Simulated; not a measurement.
Input file for the unnamed code:

Unnamed-code input:
```yaml
crystal:
  lattice:
    - [-2.3756236553, 2.3756236553, 2.3756236553]
    - [2.3756236553, -2.3756236553, 2.3756236553]
    - [2.3756236553, 2.3756236553, -2.3756236553]
  atoms:
    - { symbol: Ba, position: [0.0, 0.0, 0.0] }
kpoints:
  mp_grid: { grid: [12, 12, 12] }
basis: { xc_grid: 2 }
hamiltonian:
  xc: lda
  pseudopotentials: { kind: paw }
scf:
  occupations: { method: gaussian, width: 0.1 }
relax:
  f_tol: 0.002
  max_steps: 60
  cell: { stress_tol: 0.004 }
output: { eigenvalues: true }
```

Output (shortened):

```
Relaxation: its limit of steps is 60 (relax.max_steps)
Pseudopotentials: kind: paw
Pseudopotential: Ba, paw, valence charge 10
Functional definition: SPW92
Crystal: 1 atoms, lattice volume = 53.628 Å³
Basis set: ecut = 420 eV, 1055 PW (Γ), exchange–correlation on 60×60×60 points (8 copies of the dense FFT grid, shifted against one another)
Bands: 9, of which v1, the nominal top of the filled ones, is band 5 counted from 1 (4 counted from 0)
Symmetry: 48 space group operations
Space group: Im-3m (ITA 229), of the structure as read, at distance tolerance 3.8e-5 Å
k-points: 72 of 1728
PAW frozen core: Ba, regenerated for the run's functional, and the local potential with it
Initial wavefunctions: pseudopotential atomic-orbital guess
Eigensolver: davidson
Functional: x = slater, c = lda
SCF iter   1: F=—  HF=-5779.585857 eV  |F-HF|=—  |Δ(HF+E_count)|=         —  Δρ=3.45e-3  dr2=3.34e-3  ethr=1.77e-3  ⟨swp⟩=7.6  Hψ=6374  notcnv=0
all-band conjugate gradients solve this SCF's bands
preconditioner: auto → Kerker (q_TF=auto, 2.062 Å⁻¹)
SCF iter   2: F=—  HF=-5779.585347 eV  |F-HF|=—  |Δ(HF+E_count)|=   5.10e-4  Δρ=1.91e-3  dr2=1.12e-3  ethr=3.34e-5  ⟨swp⟩=2.1  Hψ=1448  notcnv=0
SCF iter   3: F=—  HF=-5779.585231 eV  |F-HF|=—  |Δ(HF+E_count)|=   1.16e-4  Δρ=2.81e-4  dr2=4.36e-5  ethr=1.12e-5  ⟨swp⟩=1.8  Hψ=945  notcnv=0
SCF iter   4: F=—  HF=-5779.585239 eV  |F-HF|=—  |Δ(HF+E_count)|=   7.61e-6  Δρ=5.45e-5  dr2=1.75e-6  ethr=4.36e-7  ⟨swp⟩=1.3  Hψ=678  notcnv=0
iter 5 did not close the SCF: its close was put off for the readings that it lacked (scf_convergence_deferred on its scf_iter line)
SCF iter   5: F=-5779.585239 eV  HF=-5779.585239 eV  |F-HF|=2.74e-9  |Δ(HF+E_count)|=   5.78e-7  Δρ=7.03e-6  dr2=2.13e-8  ethr=1.75e-8  ⟨swp⟩=2.2  Hψ=942  notcnv=0
SCF iter   6: F=-5779.585239 eV  HF=-5779.585239 eV  |F-HF|=8.13e-10  |Δ(HF+E_count)|=  8.06e-10  Δρ=1.36e-6  dr2=1.61e-9  ethr=2.13e-10  ⟨swp⟩=3.1  Hψ=2556  notcnv=0
SCF 1 converged in 6 iterations: F = -5779.585239 eV  dr2 = 1.61e-9
relax step   1: F+E_penalty+E_count = -5779.58523929 eV  Δ(F+E_penalty+E_count) = +0.000e0 eV  max|allowed force component| = 0.000e0 eV/Å  Δτ_max = 0.0000 Å  P = +0.001 GPa  Ω = 53.628 Å³  (6 SCF iters, dr2 threshold 1.00e-7 eV, accepted)
Crystal: 1 atoms, lattice volume = 53.628 Å³
Initial density: handed on by an earlier stage of this run
Initial wavefunctions: pseudopotential atomic-orbital guess (no wavefunctions were taken with the density)
iter 1 solved again at ethr=1.04e-7 eV; its pass at ethr=3.10e-3 eV (dr2=1.04e-5 eV) is discarded
SCF iter   1: F=—  HF=-5779.585239 eV  |F-HF|=—  |Δ(HF+E_count)|=         —  Δρ=1.37e-6  dr2=1.55e-9  ethr=1.04e-7  ⟨swp⟩=3.3  Hψ=8371  notcnv=0
preconditioner: auto → Kerker (q_TF=auto, 2.062 Å⁻¹)
SCF iter   2: F=—  HF=-5779.585239 eV  |F-HF|=—  |Δ(HF+E_count)|=   1.30e-7  Δρ=8.85e-7  dr2=7.33e-10  ethr=1.55e-11  ⟨swp⟩=2.9  Hψ=1221  notcnv=0
SCF iter   3: F=—  HF=-5779.585239 eV  |F-HF|=—  |Δ(HF+E_count)|=  2.04e-10  Δρ=1.25e-7  dr2=1.01e-11  ethr=7.33e-12  ⟨swp⟩=2.5  Hψ=980  notcnv=0
SCF iter   4: F=—  HF=-5779.585239 eV  |F-HF|=—  |Δ(HF+E_count)|=    0.00e0  Δρ=3.47e-8  dr2=7.01e-13  ethr=1.01e-13 (applied; sched 1.00e-12)  ⟨swp⟩=1.3  Hψ=715  notcnv=0
SCF iter   5: F=-5779.585239 eV  HF=-5779.585239 eV  |F-HF|=4.55e-12  |Δ(HF+E_count)|=  9.09e-13  Δρ=6.73e-9  dr2=2.18e-14  ethr=1.00e-12  ⟨swp⟩=5.1  Hψ=2803  notcnv=0
SCF 2 converged in 5 iterations: F = -5779.585239 eV  dr2 = 2.18e-14
relax step   2: F+E_penalty+E_count = -5779.58523929 eV  Δ(F+E_penalty+E_count) = -3.492e-10 eV  max|allowed force component| = 0.000e0 eV/Å  Δτ_max = 0.0000 Å  P = +0.001 GPa  Ω = 53.628 Å³  stress off target by 8.68e-4 GPa  SCF on the basis re-selected at this cell (its energy is not comparable with the rows above)  (5 SCF iters)
basis re-selected at this cell: Δ(F+E_penalty+E_count) = -3.492e-10 eV, ΔP =  0.000 GPa vs the last step
SCF converged after 5 iterations
Stability not checked (too_few_readings)
Free energy (F): -5779.585239 eV
Harris-Foulkes:  -5779.585239 eV  (|F-HF|=4.55e-12)
Internal energy: -5779.579520 eV  (E = F + TS)
E sigma→0 (E₀):  -5779.582380 eV
Entropy (-TS):   -0.005719 eV (-5.719 meV/atom)
Fermi energy:    6.883806 eV
--- Per-component energies (eV) ---
  E_band       = -72.229341
  E_kinetic    = 167.641364
  E_local      = -338.711513  (includes V_loc(G=0)·N_el)
  E_nonlocal   = 60.445415
  E_hartree    = 105.744102
  E_xc         = -165.711641
  E_vxc        = -134.366813  (∫ρ·V_xc dr)
  E_paw        = -5057.796978  (= ΣΔE_a)
  E_vpaw       = -38.725996  (= ΣTr[D̂ρ^β])
  E_aug_tail   = -0.000002  (compensation charges beyond the density's cutoff)
  E_ewald      = -551.472782
  E_core_change = 0.282516  (= ΣΔE_core)
  E_smearing   = -0.005719  (= −TS)
  E_closure    = 0.000000  (closes the sum)
  Σ components = -5779.585239   (vs F -5779.585239, Δ=0.00e0)
  [band-id]    e_kinetic+e_local+e_nonlocal+2·e_hartree+e_vxc+e_vpaw+e_augmentation_tail = -72.229342   (vs E_band -72.229341, Δ=-6.19e-7)
--- Forces (eV/Å), atoms counted from 1 ---
  atom   1  Ba     0.00000000     0.00000000     0.00000000
  max |Σ_I F_I| component: 0.0 eV/Å
--- Stress (GPa, compression-positive) ---
        0.000868       0.000000       0.000000
        0.000000       0.000868       0.000000
        0.000000       0.000000       0.000868
  P = ⅓ Tr σ = 0.0009 GPa (0.009 kbar)
  The stress holds the Pulay correction. Without it, at fixed plane waves, as pw.x and ABINIT print it: P = -0.0006 GPa
  The stress includes an estimate of the error left by incomplete SCF convergence (largest component 0.0000 GPa).
--- Band table (eV; the first three rows and the last of 72) ---
  k-point 0: bands = ["-21.7754", "-6.5323", "-6.5323", "-6.5323", "4.0753", "8.8384", "8.8384", "8.8384", "10.5337"]
  k-point 1: bands = ["-21.7697", "-6.5896", "-6.5492", "-6.5328", "4.2350", "8.7006", "8.7603", "8.9889", "10.2515"]
  k-point 2: bands = ["-21.7540", "-6.7414", "-6.5948", "-6.5343", "4.6712", "8.3839", "8.4613", "9.4300", "10.0543"]
  k-point 71: bands = ["-21.6264", "-7.0571", "-7.0571", "-7.0571", "6.1172", "6.1172", "11.5053", "11.5053", "11.5053"]
  band table: 9 of 9 bands, residual norms ≤ 1.0e-3 eV
--- Relaxed structure (1 steps of the walk, 1 accepted, 1 SCFs on fresh bases) ---
  F+E_penalty+E_count = -5779.58523929 eV   max|allowed force component| = 0.000e0 eV/Å   (the final SCF, on the basis selected at the relaxed cell)
to start a new deck from the relaxed geometry:
  cell:  # Å, volume = 53.6282 Å³
    - [-2.3756236553, 2.3756236553, 2.3756236553]
    - [2.3756236553, -2.3756236553, 2.3756236553]
    - [2.3756236553, 2.3756236553, -2.3756236553]
  atoms:
    - { symbol: Ba, position: [0.0, 0.0, 0.0] }
```

Cost: around 6 core-seconds (rough) on shared cores.

The LDA relaxation kept the symmetry of its start. Scalar-relativistic: spin–orbit coupling is off unless named, which matters more the heavier the elements.

Potentials: the later of the program's two PAW sets.

The unnamed code is a plane-wave DFT program.
